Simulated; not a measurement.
A run. Input:

Input:
```yaml
crystal:
  lattice:
    - [-5.0310755237, 5.0310755237, 5.0310755237]
    - [5.0310755237, -5.0310755237, 5.0310755237]
    - [5.0310755237, 5.0310755237, -5.0310755237]
  atoms:
    - { symbol: In, position: [0.5, 0.5, 0.5] }
    - { symbol: In, position: [0.5, 0.0, 0.0] }
    - { symbol: In, position: [0.0, 0.5, 0.0] }
    - { symbol: In, position: [0.0, 0.0, 0.5] }
    - { symbol: In, position: [0.25, 0.7163908714, 0.4663908714] }
    - { symbol: In, position: [0.75, 0.7836091286, 0.0336091286] }
    - { symbol: In, position: [0.4663908714, 0.25, 0.7163908714] }
    - { symbol: In, position: [0.0336091286, 0.75, 0.7836091286] }
    - { symbol: In, position: [0.7163908714, 0.4663908714, 0.25] }
    - { symbol: In, position: [0.7836091286, 0.0336091286, 0.75] }
    - { symbol: In, position: [0.75, 0.2836091286, 0.5336091286] }
    - { symbol: In, position: [0.25, 0.2163908714, 0.9663908714] }
    - { symbol: In, position: [0.5336091286, 0.75, 0.2836091286] }
    - { symbol: In, position: [0.9663908714, 0.25, 0.2163908714] }
    - { symbol: In, position: [0.2836091286, 0.5336091286, 0.75] }
    - { symbol: In, position: [0.2163908714, 0.9663908714, 0.25] }
    - { symbol: O, position: [0.536178616, 0.7720460109, 0.5445034425] }
    - { symbol: O, position: [0.7275425684, 0.9916751735, 0.9554965575] }
    - { symbol: O, position: [0.963821384, 0.5083248265, 0.2358673949] }
    - { symbol: O, position: [0.7724574316, 0.7279539891, 0.2641326051] }
    - { symbol: O, position: [0.5445034425, 0.536178616, 0.7720460109] }
    - { symbol: O, position: [0.9554965575, 0.7275425684, 0.9916751735] }
    - { symbol: O, position: [0.2358673949, 0.963821384, 0.5083248265] }
    - { symbol: O, position: [0.2641326051, 0.7724574316, 0.7279539891] }
    - { symbol: O, position: [0.7720460109, 0.5445034425, 0.536178616] }
    - { symbol: O, position: [0.9916751735, 0.9554965575, 0.7275425684] }
    - { symbol: O, position: [0.5083248265, 0.2358673949, 0.963821384] }
    - { symbol: O, position: [0.7279539891, 0.2641326051, 0.7724574316] }
    - { symbol: O, position: [0.463821384, 0.2279539891, 0.4554965575] }
    - { symbol: O, position: [0.2724574316, 0.0083248265, 0.0445034425] }
    - { symbol: O, position: [0.036178616, 0.4916751735, 0.7641326051] }
    - { symbol: O, position: [0.2275425684, 0.2720460109, 0.7358673949] }
    - { symbol: O, position: [0.4554965575, 0.463821384, 0.2279539891] }
    - { symbol: O, position: [0.0445034425, 0.2724574316, 0.0083248265] }
    - { symbol: O, position: [0.7641326051, 0.036178616, 0.4916751735] }
    - { symbol: O, position: [0.7358673949, 0.2275425684, 0.2720460109] }
    - { symbol: O, position: [0.2279539891, 0.4554965575, 0.463821384] }
    - { symbol: O, position: [0.0083248265, 0.0445034425, 0.2724574316] }
    - { symbol: O, position: [0.4916751735, 0.7641326051, 0.036178616] }
    - { symbol: O, position: [0.2720460109, 0.7358673949, 0.2275425684] }
kpoints:
  mp_grid: { grid: [4, 4, 4] }
basis: { xc_grid: 2 }
hamiltonian:
  xc: lda
  pseudopotentials: { kind: paw }
scf:
  occupations: { method: gaussian, width: 0.01 }
relax:
  f_tol: 0.002
  max_steps: 60
  cell: { stress_tol: 0.015 }
output: { eigenvalues: true }
```

Output (shortened):

```
Pseudopotential: In, paw, valence charge 13
Pseudopotential: O, paw, valence charge 6
Functional definition: SPW92
Crystal: 40 atoms, lattice volume = 509.381 Å³
Basis set: ecut = 420 eV, 10005 PW (Γ), exchange–correlation on 120×120×120 points (8 copies of the dense FFT grid, shifted against one another)
Bands: 216, of which v1, the nominal top of the filled ones, is band 176 counted from 1 (175 counted from 0)
Symmetry: 24 space group operations
Space group: Ia-3 (ITA 206), of the structure as read, at distance tolerance 8.0e-5 Å
k-points: 8 of 64
SCF iter   1: F=—  HF=-100646.920372 eV  |F-HF|=—  |Δ(HF+E_count)|=         —  Δρ=2.01e-2  dr2=1.74e0  ethr=1.77e-3  ⟨swp⟩=6.0  Hψ=6674  notcnv=0  defer=20
preconditioner: auto → Resta (q_TF=auto, 2.565 Å⁻¹)
SCF iter   2: F=—  HF=-100646.432473 eV  |F-HF|=—  |Δ(HF+E_count)|=   4.88e-1  Δρ=5.35e-3  dr2=6.56e-2  ethr=4.94e-4  ⟨swp⟩=2.0  Hψ=2482  notcnv=0  defer=280
SCF iter   3: F=—  HF=-100646.409682 eV  |F-HF|=—  |Δ(HF+E_count)|=   2.28e-2  Δρ=2.16e-3  dr2=1.56e-2  ethr=1.86e-5  ⟨swp⟩=2.1  Hψ=2703  notcnv=0  defer=280
SCF iter   4: F=—  HF=-100646.404650 eV  |F-HF|=—  |Δ(HF+E_count)|=   5.03e-3  Δρ=4.75e-4  dr2=8.63e-4  ethr=4.44e-6  ⟨swp⟩=2.9  Hψ=2798  notcnv=0  defer=280
SCF iter   5: F=—  HF=-100646.404552 eV  |F-HF|=—  |Δ(HF+E_count)|=   9.74e-5  Δρ=8.61e-5  dr2=3.98e-5  ethr=2.45e-7  ⟨swp⟩=2.0  Hψ=1536  notcnv=0  defer=280
SCF iter   6: F=—  HF=-100646.405124 eV  |F-HF|=—  |Δ(HF+E_count)|=   5.72e-4  Δρ=1.40e-5  dr2=1.11e-6  ethr=1.13e-8  ⟨swp⟩=2.6  Hψ=2422  notcnv=0  defer=280
SCF iter   7: F=-100646.405124 eV  HF=-100646.405124 eV  |F-HF|=2.62e-9  |Δ(HF+E_count)|=   1.09e-7  Δρ=2.23e-6  dr2=2.21e-8  ethr=2.84e-11  ⟨swp⟩=10.6  Hψ=8724  notcnv=0
SCF 1 converged in 7 iterations: F = -100646.405124 eV  dr2 = 2.21e-8
relax step   1: F+E_penalty+E_count = -100646.40512389 eV  Δ(F+E_penalty+E_count) = +0.000e0 eV  max|allowed force component| = 7.962e-4 eV/Å  Δτ_max = 0.0000 Å  P = -0.005 GPa  Ω = 509.381 Å³  (7 SCF iters, dr2 threshold 1.00e-7 eV, accepted)
Crystal: 40 atoms, lattice volume = 509.381 Å³
iter 1 solved again at ethr=1.05e-8 eV; its pass at ethr=3.10e-3 eV (dr2=3.70e-5 eV) is discarded
SCF iter   1: F=—  HF=-100646.404573 eV  |F-HF|=—  |Δ(HF+E_count)|=         —  Δρ=2.30e-6  dr2=2.25e-8  ethr=1.05e-8  ⟨swp⟩=4.5  Hψ=13527  notcnv=0
preconditioner: auto → Resta (q_TF=auto, 2.565 Å⁻¹)
SCF iter   2: F=—  HF=-100646.405124 eV  |F-HF|=—  |Δ(HF+E_count)|=   5.50e-4  Δρ=1.32e-6  dr2=9.37e-9  ethr=6.38e-12  ⟨swp⟩=2.4  Hψ=3273  notcnv=0
SCF iter   3: F=—  HF=-100646.405124 eV  |F-HF|=—  |Δ(HF+E_count)|=   2.39e-9  Δρ=4.87e-7  dr2=1.16e-9  ethr=2.66e-12  ⟨swp⟩=2.9  Hψ=3145  notcnv=0
SCF iter   4: F=—  HF=-100646.405124 eV  |F-HF|=—  |Δ(HF+E_count)|=  8.73e-11  Δρ=1.92e-7  dr2=1.89e-10  ethr=1.00e-12  ⟨swp⟩=2.1  Hψ=2233  notcnv=0
SCF iter   5: F=-100646.405124 eV  HF=-100646.405124 eV  |F-HF|=2.91e-11  |Δ(HF+E_count)|=  8.73e-11  Δρ=5.43e-8  dr2=1.80e-11  ethr=1.00e-12  ⟨swp⟩=3.0  Hψ=5472  notcnv=0
SCF 2 converged in 5 iterations: F = -100646.405124 eV  dr2 = 1.80e-11
relax step   2: F+E_penalty+E_count = -100646.40512389 eV  Δ(F+E_penalty+E_count) = -2.154e-9 eV  max|allowed force component| = 8.013e-4 eV/Å  Δτ_max = 0.0000 Å  P = -0.005 GPa  Ω = 509.381 Å³  stress off target by 5.48e-3 GPa  SCF on the basis re-selected …
basis re-selected at this cell: Δ(F+E_penalty+E_count) = -2.154e-9 eV, ΔP =  0.000 GPa vs the last step
the relaxation is at rest under the 24 symmetry operations that the run kept from its start: a minimum is not shown …
SCF converged after 5 iterations
Stability not checked: this state was not tested for a lower state beside it, because too few of the mixer's solves of this state at the end of the SCF gave a …
Free energy (F): -100646.405124 eV
Harris-Foulkes:  -100646.405124 eV  (|F-HF|=2.91e-11)
Internal energy: -100646.405124 eV  (E = F + TS)
E sigma→0 (E₀):  -100646.405124 eV
Fermi energy:    9.255171 eV
--- Per-component energies (eV) ---
  E_band       = 14.258166
  E_kinetic    = 8134.769670
  E_local      = -24172.137975  (includes V_loc(G=0)·N_el)
  E_nonlocal   = 7190.307750
  E_hartree    = 9288.815298
  E_xc         = -5134.134639
  E_vxc        = -3832.822508  (∫ρ·V_xc dr)
  E_paw        = -67875.852146  (= ΣΔE_a)
  E_vpaw       = -5883.548968  (= ΣTr[D̂ρ^β])
  E_aug_tail   = 0.059361  (compensation charges beyond the density's cutoff)
  E_ewald      = -28085.111142
  E_core_change = 6.878698  (= ΣΔE_core)
  E_smearing   =  0.000000  (= −TS)
  E_closure    = 0.000000  (closes the sum)
  Σ components = -100646.405124   (vs F -100646.405124, Δ=0.00e0)
  [band-id]    e_kinetic+e_local+e_nonlocal+2·e_hartree+e_vxc+e_vpaw+e_augmentation_tail = 14.257927   (vs E_band 14.258166, Δ=-2.39e-4)
--- Forces (eV/Å), atoms counted from 1 ---
  atom   1  In     0.00000000     0.00000000     0.00000000
  atom   2  In     0.00000000     0.00000000     0.00000000
  atom   3  In     0.00000000     0.00000000     0.00000000
  atom   4  In     0.00000000     0.00000000     0.00000000
  atom   5  In    -0.00005952     0.00000000     0.00000000
  atom   6  In     0.00005952     0.00000000     0.00000000
  atom   7  In     0.00000000    -0.00005952     0.00000000
  atom   8  In     0.00000000     0.00005952     0.00000000
  atom   9  In     0.00000000     0.00000000    -0.00005952
  atom  10  In     0.00000000     0.00000000     0.00005952
  atom  11  In     0.00005952     0.00000000     0.00000000
  atom  12  In    -0.00005952     0.00000000     0.00000000
  atom  13  In     0.00000000     0.00005952     0.00000000
  atom  14  In     0.00000000    -0.00005952     0.00000000
  atom  15  In     0.00000000     0.00000000     0.00005952
  atom  16  In     0.00000000     0.00000000    -0.00005952
  atom  17  O     -0.00080132     0.00043663    -0.00067595
  atom  18  O      0.00080132    -0.00043663    -0.00067595
  atom  19  O     -0.00080132    -0.00043663     0.00067595
  atom  20  O      0.00080132     0.00043663     0.00067595
  atom  21  O     -0.00067595    -0.00080132     0.00043663
  atom  22  O     -0.00067595     0.00080132    -0.00043663
  atom  23  O      0.00067595    -0.00080132    -0.00043663
  atom  24  O      0.00067595     0.00080132     0.00043663
  atom  25  O      0.00043663    -0.00067595    -0.00080132
  atom  26  O     -0.00043663    -0.00067595     0.00080132
  atom  27  O     -0.00043663     0.00067595    -0.00080132
  atom  28  O      0.00043663     0.00067595     0.00080132
  atom  29  O      0.00080132    -0.00043663     0.00067595
  atom  30  O     -0.00080132     0.00043663     0.00067595
  atom  31  O      0.00080132     0.00043663    -0.00067595
  atom  32  O     -0.00080132    -0.00043663    -0.00067595
  atom  33  O      0.00067595     0.00080132    -0.00043663
  atom  34  O      0.00067595    -0.00080132     0.00043663
  atom  35  O     -0.00067595     0.00080132     0.00043663
  atom  36  O     -0.00067595    -0.00080132    -0.00043663
  atom  37  O     -0.00043663     0.00067595     0.00080132
  atom  38  O      0.00043663     0.00067595    -0.00080132
  atom  39  O      0.00043663    -0.00067595     0.00080132
  atom  40  O     -0.00043663    -0.00067595    -0.00080132
  max |Σ_I F_I| component: 4.34e-18 eV/Å
--- Stress (GPa, compression-positive) ---
       -0.005485       0.000000       0.000000
        0.000000      -0.005485       0.000000
        0.000000       0.000000      -0.005485
  P = ⅓ Tr σ = -0.0055 GPa (-0.055 kbar)
--- Band table (eV; the first three rows and the last of 8) ---
  k-point 0: bands = ["-9.0607", "-8.3838", "-8.3838", "-8.3064", "-8.3064", "-8.3064", "-8.2453", "-8.2453", "-8.2453", "-8.2044", "-8.2044", "-8.2044", "-7.9619", "-7.9619", "-7.9619", "-7.9520", "-7.9520", "-7.8661", "-7.8661", "-7.8661", "-7.7953", …
  k-point 1: bands = ["-8.9835", "-8.5201", "-8.4374", "-8.3945", "-8.3585", "-8.3113", "-8.2482", "-8.2207", "-8.1984", "-8.1881", "-8.1487", "-8.1089", "-7.9891", "-7.9683", "-7.9387", "-7.9331", "-7.9131", "-7.8997", "-7.8600", "-7.8464", "-7.8165", …
  k-point 2: bands = ["-8.7775", "-8.7775", "-8.4607", "-8.4607", "-8.3649", "-8.3649", "-8.1982", "-8.1982", "-8.1543", "-8.1543", "-8.0602", "-8.0602", "-8.0318", "-8.0318", "-7.9611", "-7.9611", "-7.8850", "-7.8850", "-7.8689", "-7.8689", "-7.7853", …
  k-point 7: bands = ["-8.5820", "-8.5820", "-8.5820", "-8.4614", "-8.4614", "-8.4614", "-8.3038", "-8.3038", "-8.3038", "-8.2975", "-7.9773", "-7.9773", "-7.9577", "-7.9577", "-7.9577", "-7.9554", "-7.9554", "-7.8501", "-7.8501", "-7.8501", "-7.7023", …
--- Relaxed structure (1 steps of the walk, 1 accepted, 1 SCFs on fresh bases) ---
  F+E_penalty+E_count = -100646.40512389 eV   max|allowed force component| = 8.013e-4 eV/Å   (the final SCF, on the basis selected at the relaxed cell)
  cell:  # Å, volume = 509.3807 Å³
    - [-5.0310755237, 5.0310755237, 5.0310755237]
    - [5.0310755237, -5.0310755237, 5.0310755237]
    - [5.0310755237, 5.0310755237, -5.0310755237]
  atoms:
    - { symbol: In, position: [0.5, 0.5, 0.5] }
    - { symbol: In, position: [0.5, 0.0, 0.0] }
    - { symbol: In, position: [0.0, 0.5, 0.0] }
    - { symbol: In, position: [0.0, 0.0, 0.5] }
    - { symbol: In, position: [0.25, 0.7163908714, 0.4663908714] }
    - { symbol: In, position: [0.75, 0.7836091286, 0.0336091286] }
    - { symbol: In, position: [0.4663908714, 0.25, 0.7163908714] }
    - { symbol: In, position: [0.03360912860000004, 0.75, 0.7836091286] }
    - { symbol: In, position: [0.7163908714, 0.4663908714, 0.25] }
    - { symbol: In, position: [0.7836091286, 0.03360912859999999, 0.75] }
    - { symbol: In, position: [0.75, 0.2836091285999999, 0.5336091286] }
    - { symbol: In, position: [0.25, 0.21639087140000002, 0.9663908714] }
    - { symbol: In, position: [0.5336091286, 0.75, 0.2836091286] }
    - { symbol: In, position: [0.9663908714, 0.25, 0.21639087140000002] }
    - { symbol: In, position: [0.2836091285999999, 0.5336091286, 0.75] }
    - { symbol: In, position: [0.21639087140000002, 0.9663908714, 0.25] }
    - { symbol: O, position: [0.536178616, 0.7720460109, 0.5445034425] }
    - { symbol: O, position: [0.7275425683999999, 0.9916751734999999, 0.9554965574999998] }
    - { symbol: O, position: [0.9638213839999998, 0.5083248265000001, 0.2358673949] }
    - { symbol: O, position: [0.7724574315999999, 0.7279539891, 0.2641326051] }
    - { symbol: O, position: [0.5445034425, 0.5361786159999999, 0.7720460109] }
    - { symbol: O, position: [0.9554965574999998, 0.7275425684, 0.9916751735] }
    - { symbol: O, position: [0.23586739490000003, 0.9638213839999998, 0.5083248265] }
    - { symbol: O, position: [0.26413260510000003, 0.7724574316, 0.7279539891] }
    - { symbol: O, position: [0.7720460109, 0.5445034425, 0.536178616] }
    - { symbol: O, position: [0.9916751735, 0.9554965574999998, 0.7275425684] }
    - { symbol: O, position: [0.5083248265000001, 0.23586739489999997, 0.9638213839999998] }
    - { symbol: O, position: [0.7279539891, 0.2641326050999999, 0.7724574315999999] }
    - { symbol: O, position: [0.46382138400000006, 0.22795398909999998, 0.4554965575] }
    - { symbol: O, position: [0.2724574316, 0.008324826499999993, 0.04450344249999999] }
    - { symbol: O, position: [0.036178615999999955, 0.49167517349999995, 0.7641326051] }
    - { symbol: O, position: [0.22754256839999998, 0.27204601089999997, 0.7358673948999999] }
    - { symbol: O, position: [0.45549655749999995, 0.46382138399999995, 0.22795398909999998] }
    - { symbol: O, position: [0.04450344249999999, 0.2724574316, 0.008324826499999993] }
    - { symbol: O, position: [0.7641326051, 0.03617861600000001, 0.49167517349999995] }
    - { symbol: O, position: [0.7358673948999999, 0.22754256839999998, 0.27204601089999997] }
    - { symbol: O, position: [0.22795398909999998, 0.4554965575, 0.46382138400000006] }
    - { symbol: O, position: [0.008324826499999993, 0.04450344249999999, 0.2724574316] }
    - { symbol: O, position: [0.49167517349999995, 0.7641326051, 0.03617861600000001] }
    - { symbol: O, position: [0.2720460108999999, 0.7358673948999999, 0.22754256839999998] }
```

Cost: about 2.9 core-minutes (a rough figure) on shared cores.

Symmetry was held in the LDA relaxation. Spin–orbit coupling is left out wherever it is not named.

Potentials: the later of the program's two PAW sets.

The program is a plane-wave DFT code.
